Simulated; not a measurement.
Consider the following.

CuRhO2:
Space group R-3m, hexagonal axes (No. 166); a = 3.0712 Å, b = 3.0712 Å, c = 16.9149 Å, α = 90.00°, β = 90.00°, γ = 120.00°

```json
[
 {"atom": "Cu", "site": "3a", "symmetry": "-3m", "x": "0.0000", "y": "0.0000", "z": "0.0000"},
 {"atom": "Rh", "site": "3b", "symmetry": "-3m", "x": "0.0000", "y": "0.0000", "z": "0.5000"},
 {"atom": "O", "site": "6c", "symmetry": "3m", "x": "0.0000", "y": "0.0000", "z": "0.1077"}
]
```
(The calculation used a cell of 4 atoms; values per cell refer to that cell.)

This is the PBEsol-relaxed structure.

Problem. All from PBEsol in a plane-wave PAW code, unless another level is named. Give the hole effective mass with spin–orbit coupling.

Solution. 1.2, 1.9, 5.9 mₑ (principal values).

Problem. Next, the smallest direct gap on the standard path?

Solution. 1.02 eV.

The workflow started from a Materials Project entry (that database holds measured and hypothetical structures alike); the Crystallography Open Database files this formula in space group No. 166, but the cells were not matched. Whether it is the stable phase at ambient conditions was not checked. Symmetry was held in the PBEsol relaxation; its stability against distortions is not shown here. The run is not spin-polarised. No Hubbard U is applied. Spin–orbit coupling is left out wherever it is not named.

Potentials: the later of the program's two PAW sets.
